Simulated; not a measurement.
# Sc₂S: start and end of a relaxation

This trial cell of Sc₂S was written down by chemical analogy (R-3m, No. 166). Its size is a guess.

start.cif

```cif
data_structure
_symmetry_space_group_name_H-M 'P 1'
_symmetry_Int_Tables_number 1
_cell_length_a 5.6607
_cell_length_b 5.6607
_cell_length_c 5.6607
_cell_angle_alpha 36.548
_cell_angle_beta 36.548
_cell_angle_gamma 36.548
_cell_volume 57.59
loop_
_atom_site_label
_atom_site_type_symbol
_atom_site_fract_x
_atom_site_fract_y
_atom_site_fract_z
_atom_site_occupancy
Sc1 Sc 0.23800 0.23800 0.23800 1
Sc2 Sc 0.76200 0.76200 0.76200 1
S1 S 0.00000 0.00000 0.00000 1
```

These are results of an electronic-structure code, DFT PBE, scalar-relativistic, plane waves, PAW, not measurements. Cutoff 420 eV, Gaussian smearing, Γ-centred meshes. Cell and atoms relax first on a coarse mesh, the cell is then made exact in the group found at 0.06 to 0.08 Å, and last on a converged mesh; the steps can't lower the symmetry of their start. No spin polarisation.

end.cif

```cif
data_structure
_symmetry_space_group_name_H-M 'P 1'
_symmetry_Int_Tables_number 1
_cell_length_a 5.9975
_cell_length_b 5.9975
_cell_length_c 5.9975
_cell_angle_alpha 34.565
_cell_angle_beta 34.565
_cell_angle_gamma 34.565
_cell_volume 61.96
loop_
_atom_site_label
_atom_site_type_symbol
_atom_site_fract_x
_atom_site_fract_y
_atom_site_fract_z
_atom_site_occupancy
Sc1 Sc 0.24581 0.24581 0.24581 1
Sc2 Sc 0.75419 0.75419 0.75419 1
S1 S 0.00000 0.00000 0.00000 1
```

The symmetry stays R-3m (No. 166). The end has the anti-cadmium chloride type. The volume per atom grows by 7.6 %, from 19.2 to 20.7 Å³. The shortest distance goes from 2.55 Å (Sc–S) to 2.53 Å (Sc–S).

- Volume per atom: 20.65 Å³
- Density: 3.27 g/cm³
- Formation energy: −1.24 eV/atom
- Gap on the 12×12×12 mesh of the 3-atom cell: 0 eV (a metal)

The zero of energy is the elements' standard structures at the same level; no fitted shifts are applied. A negative formation energy is needed for stability but isn't enough: competing phases decide.

The last run used Gaussian smearing of 0.10 eV. The reference form of S is held partly by dispersion forces, which this level lacks. A structure relaxed within its symmetry needn't be a true minimum.

Wall-clock times with 3 atoms in the input, where recorded: PBE single point, 18 s; PBE cell relaxation (2 runs), 25 s to 2.1 min each. They ran on one thread of Arm Neoverse N1. Launch command: `dft run input.yaml --threads 1 --pin off --max-ram 2560MiB --backend cpu --events-out ev --progress --plain --runs-dir out`. The times give a sense of scale, and aren't a controlled comparison. The hosts were shared with other jobs. The program was a development build.
